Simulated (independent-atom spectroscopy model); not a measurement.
**X-ray reflectivity of B₄C / Ti / InSb / Ru / MgO**

Simulated: specular X-ray reflectivity by Parratt recursion with Névot-Croce roughness and Henke factors; no beam divergence or background; θ is the grazing angle of incidence, not 2θ. Photon energy 10000 eV; layers from the top.

```tsv
layer	density (g/cm³)	thickness (nm)	roughness of its top (nm)
B₄C	2.39	14.1	0.74
Ti	4.07	2.79	0.89
InSb	5.45	2.86	0.63
Ru	11.03	34.8	0.4
MgO	3.58	substrate	0.39
```

(θ (°), log₁₀ R): (0.060, 0.00), (0.070, 0.00), (0.080, 0.00), (0.090, 0.00), (0.100, 0.00), (0.110, 0.00), (0.120, 0.00), (0.130, 0.00), (0.140, 0.00), (0.150, 0.00), (0.160, 0.00), (0.170, -0.01), (0.180, -0.01), (0.190, -0.02), (0.200, -0.02), (0.210, -0.04), (0.220, -0.07), (0.230, -0.10), (0.240, -0.12), (0.250, -0.13), (0.260, -0.13), (0.270, -0.12), (0.280, -0.12), (0.290, -0.12), (0.300, -0.13), (0.310, -0.15), (0.320, -0.17), (0.330, -0.22), (0.340, -0.27), (0.350, -0.36), (0.360, -0.50), (0.370, -0.82), (0.380, -0.96), (0.390, -0.86), (0.400, -1.04), (0.410, -1.55), (0.420, -1.59), (0.430, -1.27), (0.440, -1.25), (0.450, -1.47), (0.460, -2.01), (0.470, -3.47), (0.480, -2.62), (0.490, -2.10), (0.500, -1.87), (0.510, -1.76), (0.520, -1.77), (0.530, -1.95), (0.540, -2.41), (0.550, -2.93)

The reflectivity stays below one half from 0.35° on. Away from its ends the grid shows 3 minima deeper than 0.02 in log₁₀ R, and log₁₀ R is -2.9 at 0.55°.
